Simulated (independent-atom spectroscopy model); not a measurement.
# Data sheet for HoNi₂ from an independent-atom model

Density 10.338 g/cm³ (from a cell in the Crystallography Open Database); formula mass 282 g/mol; mass fractions Ho 58.4 %, Ni 41.6 %.

**X-ray optical constants.** Calculated from Henke scattering factors for independent atoms, n = 1 − δ + iβ; rough below about 100 eV and near edges. The attenuation length counts photoabsorption alone, and no critical angle is given where β exceeds 0.3 δ.

```
hν (eV)          δ          β  attenuation length (μm)  critical angle (°)
   50.6  9.646e-02  1.059e-01                   0.0184                   –
    237  1.482e-02  9.874e-03                   0.0422                   –
    264  1.253e-02  7.502e-03                   0.0498                   –
    277  1.159e-02  6.694e-03                   0.0532                   –
  676.8  2.284e-03  6.868e-04                    0.212                   –
 2293.2  3.276e-04  1.013e-04                    0.425                   –
12398.4  1.207e-05  1.275e-06                     6.24               0.282
17479.3  6.155e-06  3.600e-07                     15.7               0.201
  20000  4.700e-06  2.173e-07                     22.7               0.176
```

The total electron density is 2.71 per Å³.

**X-ray fluorescence.** Simulated primary fluorescence of a thick homogeneous sample (Sherman equation, xraylib cascade cross sections); no secondary enhancement or detector response. Only a fixed set of main lines is modelled (Kα, Kβ; from Sc Lℓ, Lη, Lα, Lβ1-4,6,15, Lγ1-3; from Gd Mα and Mβ, which are rough), and Siegbahn partners within 80 eV are merged at their weighted mean. Lines under 1 keV or 0.3 % are left out.

Conditions: 22.163 keV photons, incidence 45°, take-off 45° from the surface.

```csv
energy (keV),assignment,relative intensity,depth (μm)
5.943,Ho Lℓ,1.1,2.9
6.716,"Ho Lα1,2",32.9,3.8
6.790,Ho Lη,0.56,3.9
7.471,Ho Lβ4,6.2,4.7
7.472,"Ni Kα1,2",100.0,4.7
7.526,Ho Lβ1,26.7,4.8
7.635,Ho Lβ6,0.43,4.9
7.653,Ho Lβ3,8.9,4.9
7.910,"Ho Lβ2,15",7.8,5.3
8.265,"Ni Kβ1,3",8.5,3.0
8.757,Ho Lγ1,2.2,2.2
9.072,"Ho Lγ2,3",1.5,2.0
```

The depth is the 1/e sampling depth of each line in this geometry.

**Electron mean free paths.** Computed with TPP-2M (inelastic) and free-atom Dirac partial waves (elastic, transport); the effective attenuation length for overlayers is L = λ(1 − 0.738 ω) with albedo ω = λ/(λ + λ_tr). The TPP-2M gap parameter is set to 0, which shortens the paths if the solid is an insulator. Both formulas are extrapolated above 2 keV.

TPP-2M valence count per formula unit: 29; free-electron plasmon energy 29.7 eV.

```csv
energy (eV),inelastic λ (nm),elastic (nm),transport (nm),albedo,attenuation length (nm)
300,0.660,0.395,1.24,0.348,0.490
700,1.15,0.605,2.38,0.325,0.872
1400,1.91,0.872,5.15,0.271,1.53
2000,2.52,1.06,8.02,0.239,2.08
2710,3.21,1.26,12.0,0.210,2.71
4880,5.16,1.78,27.4,0.159,4.56
5000,5.27,1.81,28.3,0.157,4.66
10000,9.38,2.81,79.4,0.106,8.65
```
